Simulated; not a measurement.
ScTi₃N:
```cif
data_NScTi3
_chemical_formula_sum 'Sc1 Ti3 N1'
_space_group_name_H-M_alt 'P 1'
_space_group_IT_number 1
_cell_length_a 4.24703
_cell_length_b 4.24703
_cell_length_c 4.24703
_cell_angle_alpha 90.000
_cell_angle_beta 90.000
_cell_angle_gamma 90.000
loop_
_space_group_symop_operation_xyz
  'x, y, z'
loop_
_atom_site_label
_atom_site_type_symbol
_atom_site_fract_x
_atom_site_fract_y
_atom_site_fract_z
_atom_site_occupancy
Sc1 Sc 0.00000 0.00000 0.00000 1
Ti1 Ti 0.00000 0.50000 0.50000 1
Ti2 Ti 0.50000 0.00000 0.50000 1
Ti3 Ti 0.50000 0.50000 0.00000 1
N1 N 0.50000 0.50000 0.50000 1
```

Relaxed with PBE.

### Question
Which orbitals make up the states near the Fermi level in DFT-PBE with PAW potentials?

### Answer
Within 0.5 eV of the Fermi level: Ti 3d 65 %, Sc 3d 22 %, outside the projected shells 7 %. Projections are on Löwdin-orthogonalised atomic valence shells; empty p or d shells of many metals are not among them.

### Question
Tabulate the density of states.

### Answer
States/eV per cell of 5 atoms, in 0.25 eV bins, energy from the Fermi level.

```tsv
E (eV)	total	Ti 3d	Sc 3d	N 2p
-7.85	0.00	0.00	0.00	0.00
-7.60	0.00	0.00	0.00	0.00
-7.35	0.00	0.00	0.00	0.00
-7.10	0.00	0.00	0.00	0.00
-6.85	0.00	0.00	0.00	0.00
-6.60	0.00	0.00	0.00	0.00
-6.35	0.00	0.00	0.00	0.00
-6.10	0.00	0.00	0.00	0.00
-5.85	0.11	0.04	0.00	0.06
-5.60	2.13	0.59	0.04	1.20
-5.35	4.64	0.94	0.05	2.67
-5.10	2.81	0.55	0.03	1.63
-4.85	2.57	0.48	0.03	1.46
-4.60	2.54	0.48	0.03	1.28
-4.35	1.93	0.43	0.03	1.25
-4.10	2.61	0.58	0.04	1.74
-3.85	2.88	0.58	0.06	1.99
-3.60	1.38	0.22	0.03	1.00
-3.35	1.85	0.38	0.04	1.03
-3.10	0.96	0.29	0.02	0.20
-2.85	1.07	0.36	0.03	0.11
-2.60	1.32	0.45	0.05	0.09
-2.35	1.41	0.52	0.05	0.05
-2.10	2.75	1.42	0.22	0.04
-1.85	2.48	1.37	0.46	0.05
-1.60	2.45	1.36	0.47	0.05
-1.35	3.41	2.03	0.65	0.05
-1.10	5.57	3.44	1.05	0.11
-0.85	6.13	4.18	0.98	0.18
-0.60	6.43	4.97	0.84	0.17
-0.35	6.72	5.04	1.05	0.11
-0.10	6.45	4.03	1.60	0.09
0.15	5.03	2.78	1.36	0.05
0.40	4.07	2.53	0.93	0.04
0.65	6.21	5.12	0.66	0.05
0.90	3.88	2.94	0.58	0.04
1.15	5.60	4.21	1.06	0.04
1.40	6.60	5.26	1.13	0.05
1.65	8.18	6.97	0.92	0.06
1.90	4.70	3.71	0.70	0.12
2.15	5.28	3.28	1.39	0.33
2.40	3.38	2.15	0.82	0.24
2.65	3.67	2.77	0.58	0.19
```

Space group Pm-3m (anti-perovskite). The start of the workflow was typed in or built on a structure type; neither database checked (COD, Materials Project) lists it. Its standing as an ambient phase is unchecked. The cell was relaxed with PBE under the symmetry of its start; its stability against distortions is not shown here. The workflow began spin-polarised and lost its moments.

Potentials: the earlier of the program's two PAW sets.
